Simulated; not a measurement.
Starting cell, NbN (rock salt):

```
NbN
1.0
    0.00000     2.20579     2.20579
    2.20579     0.00000     2.20579
    2.20579     2.20579     0.00000
N Nb
1 1
Direct
  0.00000   0.00000   0.00000
  0.50000   0.50000   0.50000
```

Scan: atom 2 (Nb, nearest neighbour N at 2.206 Å; its periodic images, 3.1 Å or more away, move with it) is displaced along Cartesian [110], direction (0.707, 0.707, 0.000) in Cartesian axes, by s. The other atoms stay.

Computed with r2SCAN (plane waves to 500 eV, PAW, scalar-relativistic). k mesh 15×15×15 (Γ-centred), Fermi-Dirac smearing 0.05 eV. Stress and pressure are positive under compression. With partly filled bands, energies and forces of such displacements shift with the k mesh and the smearing. F∥ is the force on the atom along that direction. NbN is run without spin polarisation. NbN was relaxed with its symmetry unable to fall. The PAW data are the program's earlier set. This is a high-temperature form of NbN.

```tsv
s (Å)	P (GPa)	F∥ (eV/Å)
-0.660	59.2	7.200
-0.528	[?]	5.196
-0.396	22.6	3.831
-0.264	10.2	[?]
-0.132	2.5	1.009
0.000	0.0	0.000
0.132	2.5	-1.009
0.264	10.2	[?]
0.396	22.6	-3.831
0.528	[?]	-5.196
0.660	59.2	-7.200
```

Task: Some entries are withheld; supply them.

Result: 
- -0.528, P (GPa): 39.1
- -0.264, F∥ (eV/Å): 2.347
- 0.264, F∥ (eV/Å): -2.347
- 0.528, P (GPa): 39.1

(For displaced atoms, the force is minus the slope of the energy, and its curvature is a force constant, which sets phonon frequencies.)
